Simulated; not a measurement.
The relaxed structure here is a generated cell of SnS2: the first start was made by a random draw of sites in a space group, and the end was not matched to a known phase here, so it may be hypothetical. Known forms of SnS2 include space group No. 164.

The end point of a relaxation of SnS2. Space group Pmm2 (No. 25). Level of theory: PBEsol (plane waves to 420 eV, PAW, scalar-relativistic).

```cif
data_S4Sn2
_chemical_formula_sum 'S4 Sn2'
_space_group_name_H-M_alt 'Pmm2'
_space_group_IT_number 25
_space_group_name_Hall 'P 2 -2'
_cell_length_a 3.41368
_cell_length_b 6.86821
_cell_length_c 8.27387
_cell_angle_alpha 90.000
_cell_angle_beta 90.000
_cell_angle_gamma 90.000
loop_
_atom_site_label
_atom_site_type_symbol
_atom_site_symmetry_multiplicity
_atom_site_Wyckoff_symbol
_atom_site_fract_x
_atom_site_fract_y
_atom_site_fract_z
_atom_site_occupancy
S1 S 1 b 0.00000 0.50000 0.06429 1
S2 S 2 h 0.50000 0.25543 0.05462 1
S3 S 1 c 0.50000 0.00000 0.65134 1
Sn1 Sn 1 c 0.50000 0.00000 0.29704 1
Sn2 Sn 1 a 0.00000 0.00000 0.86722 1
```

```yaml
volume_per_atom: 32.33 Å³
band_gap: zero (metallic)
Density of states at the Fermi level: about 0.19 states/eV/atom (0.05 eV Fermi–Dirac broadening, 14×7×6 k-mesh)
shortest_distances: S–S 2.40 Å; S–Sn 2.47 Å; Sn–Sn 3.41 Å
k-mesh: 14×7×6
```

Band energies at high-symmetry points (eV from the Fermi level; labels of this space group; no spin-orbit coupling), from −5 eV up to 3.2 eV:

```
point                                                                        energies
-----  ------------------------------------------------------------------------------
Γ      -4.45 -4.32 -4.30 -4.06 -2.55 -2.30 -1.86 -1.74 -1.29 1.02 1.09 1.24 2.04 2.85
X            -4.35 -2.93 -2.79 -2.49 -2.14 -2.05 -1.60 -1.38 0.34 0.45 1.65 2.47 2.86
S                -4.85 -3.23 -3.19 -2.68 -2.34 -2.11 -1.92 -1.45 -1.24 2.24 2.63 3.09
Y                -4.38 -3.57 -3.31 -2.75 -2.28 -1.67 -1.13 -1.12 -0.37 1.03 1.69 1.78
Z      -4.45 -4.33 -4.13 -3.86 -3.53 -2.04 -1.86 -1.28 -0.27 0.67 0.73 1.04 1.80 3.13
U                -4.54 -4.30 -2.98 -2.32 -2.12 -1.28 -1.02 -0.95 -0.22 0.34 0.92 2.78
R                -4.67 -3.29 -3.28 -3.19 -2.93 -2.12 -1.33 -1.29 -0.56 1.64 2.22 2.86
T                 -4.38 -2.62 -2.26 -1.79 -1.69 -1.14 -0.98 -0.89 1.11 1.69 1.89 3.02
```

No spin polarisation in the result.

The run could not lose the symmetry of its start: the end is stationary, and may be a saddle point rather than a minimum.
